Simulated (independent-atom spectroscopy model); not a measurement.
X-ray reflectivity of Cu / Si

Simulated: specular X-ray reflectivity by Parratt recursion with Névot-Croce roughness and Henke factors; no beam divergence or background; θ is the grazing angle of incidence, not 2θ. Photon energy 6930.3 eV; layers from the top.

```tsv
layer	density (g/cm³)	thickness (nm)	roughness of its top (nm)
Cu	8.15	1.69	0.56
Si	2.33	substrate	0.54
```

```tsv
θ (°)	log₁₀ R
0.1	-0.01
0.15	-0.02
0.2	-0.03
0.25	-0.07
0.3	-0.66
0.35	-0.95
0.4	-1.15
0.45	-1.31
0.5	-1.45
0.55	-1.57
0.6	-1.69
0.65	-1.79
0.7	-1.89
0.75	-1.98
0.8	-2.07
0.85	-2.16
0.9	-2.24
0.95	-2.33
1	-2.41
1.05	-2.49
1.1	-2.57
1.15	-2.65
1.2	-2.74
1.25	-2.82
1.3	-2.90
1.35	-2.98
1.4	-3.07
1.45	-3.15
1.5	-3.24
1.55	-3.33
1.6	-3.41
1.65	-3.50
1.7	-3.60
1.75	-3.69
1.8	-3.79
1.85	-3.88
1.9	-3.98
1.95	-4.09
2	-4.19
2.05	-4.30
2.1	-4.41
2.15	-4.52
2.2	-4.64
2.25	-4.76
2.3	-4.88
2.35	-5.01
2.4	-5.14
2.45	-5.28
2.5	-5.43
2.55	-5.58
2.6	-5.74
2.65	-5.91
2.7	-6.09
2.75	-6.28
2.8	-6.49
2.85	-6.72
2.9	-6.97
2.95	-7.24
3	-7.50
3.05	-7.72
```

The reflectivity stays below one half from 0.3° on. Away from its ends the grid shows no minima deeper than 0.02 in log₁₀ R, and log₁₀ R is -7.7 at 3.05°.
